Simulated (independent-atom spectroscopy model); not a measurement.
## Electron backscattering and penetration of BaNi₂P₂O₈

Material: BaNi₂P₂O₈, density 4.742 g/cm³ (from a cell in the Crystallography Open Database). Simulated by single-scattering Monte Carlo in a thick homogeneous target (6000 tracks per energy, so values carry statistical noise): Dirac partial-wave elastic cross sections of free atoms and continuous slowing down by the Joy-Luo formula, without straggling or secondary electrons. Tracks are followed down to 3 % of the beam energy or 100 eV, whichever is larger.

Beam tilt 60° from the normal.

| beam (keV) | backscatter coefficient | mean exit energy / beam energy | depth holding 99 % of tracks (nm) | median deposition depth (nm) | radius holding 90 % of exits (nm) |
| --- | --- | --- | --- | --- | --- |
| 2 | 0.42 | 0.71 | 41 | 9.9 | 28 |
| 5 | 0.45 | 0.74 | 170 | 43 | 120 |
| 10 | 0.47 | 0.75 | 530 | 140 | 360 |

Run: 0.36 s of CPU time on 1 thread of Intel(R) Xeon(R) Processor @ 2.60GHz (shared host), peak memory 0.87 GiB.
